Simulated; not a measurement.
This cell of TiPbO₃ (cubic perovskite) is off equilibrium:

```xyz
5
Lattice="3.9665 0.0000 0.0000 0.0000 3.9665 0.0000 0.0000 0.0000 3.9665" Properties=species:S:1:pos:R:3 pbc="T T T"
Pb     0.0000     0.0000     0.0000
Ti     1.9833     1.9833     1.9833
O      0.0000     1.9833     1.9833
O      1.9833     1.9833     0.0000
O      1.6293     0.0000     1.9833
```

All values below come from PBE (plane waves to 420 eV, PAW, scalar-relativistic). k mesh 7×7×7 (Γ-centred), Fermi-Dirac smearing 0.05 eV. Energies are smeared free energies. Stress and pressure are positive under compression. Spin-orbit coupling is left out, though Pb is heavy. The PAW data are the program's earlier set. This is a high-temperature form of TiPbO3. TiPbO3 is run without spin polarisation. TiPbO3 was relaxed with its symmetry unable to fall.

Problem. What forces act on the atoms (eV/Å, Cartesian)?

Solution. 
| atom | Fx | Fy | Fz |
|---|---|---|---|
| Pb1 | 0.263 | 0.000 | 0.000 |
| Ti2 | -0.045 | 0.000 | 0.000 |
| O3 | -1.592 | 0.000 | 0.000 |
| O4 | 0.019 | 0.000 | 0.000 |
| O5 | 1.354 | 0.000 | 0.000 |

Problem. What is the stress tensor (GPa)?

Solution. 
```
   0.43     0.00     0.00
   0.00     0.31     0.00
   0.00     0.00    -0.15
```
The pressure, a third of the trace, is 0.20 GPa.

Problem. In it atom 5 sits (-0.354, 0.000, 0.000) Å away from its relaxed site. What is its energy relative to the relaxed cell?

Solution. 225 meV/cell.

(For displaced atoms, the force is minus the slope of the energy, and its curvature is a force constant, which sets phonon frequencies.)
